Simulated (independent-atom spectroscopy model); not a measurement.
# TiPd: electron backscattering and penetration

Material: TiPd, density 7.968 g/cm³ (from a cell in the Crystallography Open Database). Monte Carlo simulation with 6000 electron tracks, free-atom Dirac elastic cross sections and the Joy-Luo stopping power; no straggling, secondaries or channelling.

Input settings:

```yaml
task: "sem"
elements: ["Ti", "Pd"]
counts: [1, 1]
density: 7.968   # g/cm^3
beam_energy: [2, 7, 20]   # keV
tilt: 30   # deg
```

Beam tilt 30° from the normal.

```
beam (keV)  backscatter coefficient  mean exit energy / beam energy  depth holding 99 % of tracks (nm)  median deposition depth (nm)  radius holding 90 % of exits (nm)
         2                     0.37                            0.71                                 33                           9.3                                 18
         7                     0.39                            0.72                                210                            61                                120
        20                     0.39                            0.74                               1100                           340                                640
```

Run: 1.1 s of CPU time on 1 thread of Intel(R) Xeon(R) Processor @ 2.60GHz (shared host), peak memory 0.87 GiB.
